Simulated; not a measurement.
Consider the following.

ScCuS2 (space group P3m1)

```xyz
4
Lattice="3.6993 0.0000 0.0000 -1.8497 3.2037 0.0000 0.0000 0.0000 5.9089" Properties=species:S:1:pos:R:3 pbc="T T T"
Sc     0.0000     0.0000     0.0271
Cu     0.0000     2.1358     2.3442
S      1.8497     1.0679     1.5651
S      0.0000     2.1358     4.5890
```

The volume is varied about the relaxed value V₀ at fixed cell shape. The atoms relax within the cell's symmetry.

Computed with PBEsol (plane waves to 420 eV, PAW, scalar-relativistic). k mesh 10×10×6 (Γ-centred), Fermi-Dirac smearing 0.05 eV. The energy includes the smearing's −TS. Compression counts positive. With the shape held, the modulus is that of even scaling; a crystal free to change shape is softer. ScCuS2 is run without spin polarisation. ScCuS2 was relaxed with its symmetry unable to fall. ΔE is measured from the relaxed starting cell.

The scan covers V/V₀ from 0.900 to 1.100 in 9 points.

### Question
What is ΔE at V/V₀ = 1.100?

### Answer
44.3 meV/atom.

### Question
What pressure does the cell carry at V/V₀ = 0.900?

### Answer
12.9 GPa.

### Question
What is ΔE at V/V₀ = 0.900?

### Answer
64.1 meV/atom.

(Under strain, the slope of the energy per volume gives the stress and its curvature an elastic modulus.)
